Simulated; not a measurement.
**IrPtN2, first-principles data**

IrPtN2:
```yaml
crystal:
  lattice:
    - [1.49259, 0.86175, 6.21524]
    - [-1.49259, 0.86175, 6.21524]
    - [0.00000, -1.72350, 6.21524]
  atoms:
    - { symbol: Ir, position: [0.50000, 0.50000, 0.50000] }
    - { symbol: Pt, position: [0.00000, 0.00000, 0.00000] }
    - { symbol: N, position: [0.89389, 0.89389, 0.89389] }
    - { symbol: N, position: [0.10611, 0.10611, 0.10611] }
```

Space group R-3m (No. 166); conventional cell a = b = 2.9852 Å, c = 18.6457 Å, α = β = 90.00°, γ = 120.00°.

Method: DFT-PBE with PAW potentials. Geometry: relaxed at this level of theory. Other levels are named where they apply.

**Cell and energy**

- Volume per atom: 11.99 Å³
- Density: 14.38 g/cm³
- Formation energy from the elements (no fitted shifts): 61 kJ/mol of atoms

**Electronic structure**

Electronic character: metallic (no gap)
Density of states at the Fermi level: 0.87 states/eV per atom (mean over ±0.08 eV)

**Magnetism**

Magnetic order: non-magnetic (starting moments vanished)

**Mechanics**

Bulk modulus (Birch–Murnaghan fit): 207 GPa
Pressure derivative B′: 3.2

The start of the workflow was typed in or built on a structure type; neither database checked (COD, Materials Project) lists it. Its standing as an ambient phase is unchecked. Symmetry was held in the PBE relaxation; its stability against distortions is not shown here. The workflow began spin-polarised and lost its moments. Its formation energy is positive at this level, so the cell may be metastable or incomplete. The references are the lowest solids computed at this level, not always the standard phases (solids in place of the gases). Scalar-relativistic: spin–orbit coupling is off unless named, which matters more the heavier the elements.

Potentials: the later of the program's two PAW sets.
